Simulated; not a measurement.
A starting guess for Ga₂PN:

```yaml
crystal:
  lattice:
    - [3.50782, 0.00000, 0.00000]
    - [-1.75391, 3.03786, 0.00000]
    - [0.00000, 0.00000, 5.71160]
  atoms:
    - { symbol: Ga, position: [0.00000, 0.00000, 0.49908] }
    - { symbol: Ga, position: [0.66667, 0.33333, 0.99908] }
    - { symbol: P, position: [0.00000, 0.00000, 0.87592] }
    - { symbol: N, position: [0.66667, 0.33333, 0.37592] }
```

Task: What pressure and largest force component does plane-wave PAW PBE find here?

Result: 11.7 GPa and 3.93 eV/Å.

Task: Cell and atoms are relaxed under the start's symmetry. What changes?

Result: The volume grows by 6.0 % and the energy changes by -226 meV/atom; space group P3m1. Structure at the end of this first relaxation, on a coarse k-mesh:
```yaml
crystal:
  lattice:
    - [3.55094, 0.00000, 0.00000]
    - [-1.77547, 3.07520, 0.00000]
    - [0.00000, 0.00000, 5.91027]
  atoms:
    - { symbol: Ga, position: [0.00000, 0.00000, 0.46667] }
    - { symbol: Ga, position: [0.66667, 0.33333, 0.03912] }
    - { symbol: P, position: [0.00000, 0.00000, 0.87074] }
    - { symbol: N, position: [0.66667, 0.33333, 0.37347] }
```

The start of the workflow was typed in or built on a structure type; neither database checked (COD, Materials Project) lists it. Its standing as an ambient phase is unchecked. The cell was relaxed with PBE under the symmetry of its start; its stability against distortions is not shown here.

Potentials: the earlier of the program's two PAW sets.
